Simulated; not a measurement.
According to r²SCAN (plane waves, PAW), AlN in the rock salt structure (Fm-3m) relaxes to a = 4.038 Å. Al has 6 nearest neighbours from 2.02 Å (octahedral); N has 6 nearest neighbours from 2.02 Å (octahedral). Against the elements it lies at -1.46 eV/atom, with no fitted shifts.

It is gapped at this level: 5.52 eV (indirect). The valence maximum lies at Γ and the conduction minimum at X (3 equivalent valleys). Electrons at the band edge weigh 0.34, 0.34, 0.57 mₑ (principal values).

An equation-of-state fit gives a bulk modulus of 276 GPa. The relaxed-ion elastic constants in GPa are C11 = 467, C12 = 181, C44 = 339. The elastic constants imply a Debye temperature near 1230 K.

This is a known high-pressure phase of the composition, computed here at zero pressure and temperature. Symmetry was held in the r²SCAN relaxation; its stability against distortions is not shown here. The volume moved by -17 % from the start of the relaxation. The references are the lowest solids computed at this level, not always the standard phases (solids in place of the gases).

Potentials: the later of the program's two PAW sets.
